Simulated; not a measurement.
Si:
```
Si
1.0
    3.83340     0.00000     0.00000
   -1.91670     3.31982     0.00000
    0.00000     0.00000    12.58933
Si
8
Cartesian
  1.91670   1.10661   8.25736
  1.91670   1.10661  10.62664
  0.00000   0.00000  11.41521
  0.00000   0.00000   1.17412
  0.00000   2.21321   1.96269
  0.00000   2.21321   4.33197
  0.00000   0.00000   5.12054
  0.00000   0.00000   7.46879
```

Relaxed with PBEsol. Independent-particle spectrum: no excitons, no local fields, no scissors shift; 0.1 eV broadening; ε₁ of the summed bands alone.

Question: Tabulate the dielectric function from PBEsol (plane waves, PAW).

Answer: 

| E (eV) | ε₁ xx | ε₂ xx | ε₁ zz | ε₂ zz |
|---|---|---|---|---|
| 0.0 | 14.05 | 0.00 | 14.82 | 0.00 |
| 0.4 | 14.21 | 0.00 | 15.00 | 0.00 |
| 0.8 | 14.72 | 0.00 | 15.61 | 0.00 |
| 1.2 | 15.70 | 0.00 | 16.78 | 0.00 |
| 1.6 | 17.52 | 0.01 | 18.96 | 0.00 |
| 2.0 | 20.55 | 0.70 | 24.31 | 0.40 |
| 2.4 | 25.49 | 4.02 | 27.61 | 9.14 |
| 2.8 | 29.98 | 11.85 | 30.02 | 17.77 |
| 3.2 | 42.21 | 21.54 | 28.07 | 34.43 |
| 3.6 | -2.12 | 48.27 | -5.43 | 41.10 |
| 4.0 | -8.63 | 29.62 | -8.69 | 24.87 |
| 4.4 | -12.18 | 20.57 | -6.97 | 19.13 |
| 4.8 | -10.67 | 14.73 | -11.81 | 13.72 |
| 5.2 | -10.85 | 10.69 | -9.04 | 9.67 |
| 5.6 | -9.25 | 7.50 | -8.16 | 9.05 |
| 6.0 | -7.88 | 5.39 | -7.90 | 5.99 |
| 6.4 | -6.74 | 4.06 | -6.54 | 4.24 |
| 6.8 | -5.62 | 3.12 | -5.72 | 3.41 |
| 7.2 | -4.70 | 2.73 | -5.01 | 2.58 |
| 7.6 | -4.30 | 2.34 | -4.25 | 2.18 |
| 8.0 | -3.79 | 1.81 | -3.76 | 1.83 |
| 8.4 | -3.27 | 1.49 | -3.34 | 1.48 |
| 8.8 | -2.86 | 1.24 | -2.86 | 1.17 |
| 9.2 | -2.54 | 1.06 | -2.46 | 1.03 |
| 9.6 | -2.20 | 0.84 | -2.23 | 0.86 |
| 10.0 | -1.90 | 0.77 | -1.93 | 0.73 |
| 10.4 | -1.66 | 0.69 | -1.69 | 0.66 |
| 10.8 | -1.51 | 0.60 | -1.46 | 0.55 |
| 11.2 | -1.30 | 0.50 | -1.26 | 0.52 |
| 11.6 | -1.14 | 0.44 | -1.13 | 0.44 |
| 12.0 | -0.99 | 0.40 | -0.95 | 0.40 |

Question: From ε at 2.2 eV (xx: 23.38 + 1.90i), find n, k, the normal reflectivity and the absorption coefficient.

Answer: n = 4.84, k = 0.196, R = 43 %, α = 2kE/ħc = 44000 cm⁻¹.

With all bands, ε∞ without local fields is 14.1 (xx = yy), 14.8 (zz). DFPT, with local fields, gives 13.3 (xx = yy), 14.1 (zz).

Space group P6_3/mmc. The start of the workflow was typed in or built on a structure type; the Crystallography Open Database copy checked does not list it. It is not the phase usual at ambient conditions (space group No. 227). The cell was relaxed with PBEsol under the symmetry of its start; its stability against distortions is not shown here.

Potentials: the later of the program's two PAW sets.
